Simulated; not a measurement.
Mg3Sb2 (A-La2O3 type, space group P-3m1), scan of one atom of the cell

Relaxed Mg3Sb2 (A-La2O3 type, space group P-3m1):

```
CELL_PARAMETERS angstrom
      4.55082     0.00000     0.00000
     -2.27541     3.94112     0.00000
      0.00000     0.00000     7.18056
ATOMIC_POSITIONS crystal
  Sb 0.33333 0.66667 0.22416
  Sb 0.66667 0.33333 0.77584
  Mg 0.00000 0.00000 0.00000
  Mg 0.33333 0.66667 0.63261
  Mg 0.66667 0.33333 0.36739
```

In each cell atom 1 (Sb, nearest neighbour Mg at 2.822 Å; its periodic images, 4.6 Å or more away, move with it) moves by s·(0.577, 0.577, 0.577) (along Cartesian [111]), the rest being held.

Computed with PBEsol (plane waves to 420 eV, PAW, scalar-relativistic). k mesh 10×10×6 (Γ-centred), Fermi-Dirac smearing 0.05 eV. E stands for the smeared free energy. Compression counts positive. F∥ is the force on the atom along that direction. F⊥ is the part of the force across the line. Mg3Sb2 was relaxed with its symmetry unable to fall. Spin-orbit coupling is left out, though Sb is heavy. ΔE is measured from the undisplaced structure.

```tsv
s (Å)	ΔE (meV/cell)	|F⊥| (eV/Å)	P (GPa)	F∥ (eV/Å)
-0.280	162.3	0.103	0.22	1.136
-0.224	104.7	0.066	0.07	0.919
-0.168	59.4	0.037	-0.03	0.698
-0.112	26.7	0.016	-0.07	0.472
-0.056	6.7	0.004	-0.06	0.239
0.000	0.0	0.000	0.00	0.000
0.056	6.9	0.012	0.12	-0.248
0.112	27.9	0.039	0.28	-0.503
0.168	63.4	0.082	0.50	-0.767
0.224	113.9	0.146	0.77	-1.039
0.280	179.9	0.232	1.08	-1.318
```

Key numbers:

```
Property                                                                                                                                                  Value
--------------------------------------------------------  -----------------------------------------------------------------------------------------------------
Energy at s = 0.280 Å                                                                                                                            179.9 meV/cell
Force along the line at s = -0.280 Å                                                                                                                  1.14 eV/Å
Symmetry of the curve                                                                                       not even: the positive side lies higher at ±0.280 Å
Shape of the curve                                                                               a single well with its minimum at or next to zero displacement
Force constant k = d²E/ds² at s = 0 (finite differences)                                                                                             4.35 eV/Å²
Harmonic estimate at the end of the scan                  ½ks² = 170.3 meV/cell against the computed 179.9 meV/cell, so the well is stiffer than harmonic there
```

(For displaced atoms, the force is minus the slope of the energy, and its curvature is a force constant, which sets phonon frequencies.)
